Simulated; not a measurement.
**Pressure against volume in Na2ZnCu4**

The cell was found from a structure generator's guess, not taken from experiment.

Computed with DFT PBE, scalar-relativistic, plane waves, PAW. Settings of the last relaxation (7-atom cell): 420 eV, 12×12×4 k points, Gaussian smearing of 0.10 eV, no spin polarisation.

```cif
data_structure
_symmetry_space_group_name_H-M 'P 1'
_symmetry_Int_Tables_number 1
_cell_length_a 4.1478
_cell_length_b 4.1478
_cell_length_c 10.1437
_cell_angle_alpha 90.000
_cell_angle_beta 90.000
_cell_angle_gamma 120.000
_cell_volume 151.14
loop_
_atom_site_label
_atom_site_type_symbol
_atom_site_fract_x
_atom_site_fract_y
_atom_site_fract_z
_atom_site_occupancy
Na1 Na 0.00000 0.00000 0.81111 1
Na2 Na 0.00000 0.00000 0.18889 1
Zn1 Zn 0.00000 0.00000 0.50000 1
Cu1 Cu 0.66667 0.33333 0.62227 1
Cu2 Cu 0.66667 0.33333 0.37773 1
Cu3 Cu 0.33333 0.66667 0.62227 1
Cu4 Cu 0.33333 0.66667 0.37773 1
```

The cell was set to several volumes, with shape and atoms relaxed at each where symmetry leaves them free. Pressure is positive in compression, and energies count from the lowest row. No row has a gap on its mesh.

| row | V (Å³/atom) | P (GPa) | ΔE (meV/atom) |
| --- | --- | --- | --- |
| 1 | 19.000 | 2.76 | 18.6 |
| 2 | 19.648 | 1.81 | 9.4 |
| 3 | 20.296 | ? | ? |
| 4 | 20.943 | 0.45 | 0.8 |
| 5 | 21.591 | -0.01 | 0.0 |
| 6 | 22.239 | -0.29 | 0.7 |
| 7 | 22.886 | -0.44 | 2.3 |
| 8 | 23.750 | -0.47 | 5.1 |

**Question.** Find B = −V·ΔP/ΔV from rows 4 and 6 and from rows 1 and 2, and from the two its slope B′ and its value B0 at zero pressure.

**Answer.** Rows 4 and 6 give −(20.943 + 22.239)/2 × (-0.29 − (0.45))/(22.239 − 20.943) = 12.3 GPa at a mean pressure of 0.08 GPa. Rows 1 and 2 give −(19.000 + 19.648)/2 × (1.81 − (2.76))/(19.648 − 19.000) = 28.3 GPa at a mean pressure of 2.29 GPa. So B′ = (28.3 − 12.3)/(2.29 − (0.08)) = 7.24 and B0 = 12.3 − 7.24 × (0.08) = 11.7 GPa. A third-order Birch–Murnaghan fit to all the energies gives B0 = 11.5 GPa and B′ = 11.4.

**Question.** Estimate the pressure and energy of row 3.

**Answer.** From row 5, V0 = 21.591 × (1 + (-0.01)/11.7) = 21.573 Å³/atom. Murnaghan's form P = (B0/B′)·[(V0/V)^B′ − 1] gives (11.7/7.24) × [(21.573/20.296)^7.24 − 1] = 0.90 GPa; the computed pressure is 1.05 GPa, so the estimate is off by -0.15 GPa. The work of compression from row 4, with the mean of the two pressures, gives ΔE = 0.8 + (0.90 + 0.45)/2 × (20.943 − 20.296)/160.2 × 1000 = 3.5 meV/atom (1 eV/Å³ = 160.2 GPa); the computed value is 3.7 meV/atom.

All volumes keep the k mesh of the relaxed cell. A later test with randomly moved atoms ended 12 meV/atom lower on a coarse mesh, in C2/m at a loose tolerance, which is no clear verdict on its stability.

Cost: 9 of the runs behind this (inputs of 7 atoms; 1 unconverged or failed) lasted 1.8 to 2.9 min of wall time each (median 2.1 min), on one thread of Arm Neoverse V2. For example: PBE fixed-volume relaxation (7 runs), 1.8 to 2.2 min each; PBE cell relaxation, 2.9 min. Launch command: `dft run input.yaml --threads 1 --pin off --max-ram 2560MiB --backend cpu --events-out ev --progress --plain --runs-dir out`. This isn't a like-for-like benchmark. The hosts were shared, and the program was a development build.
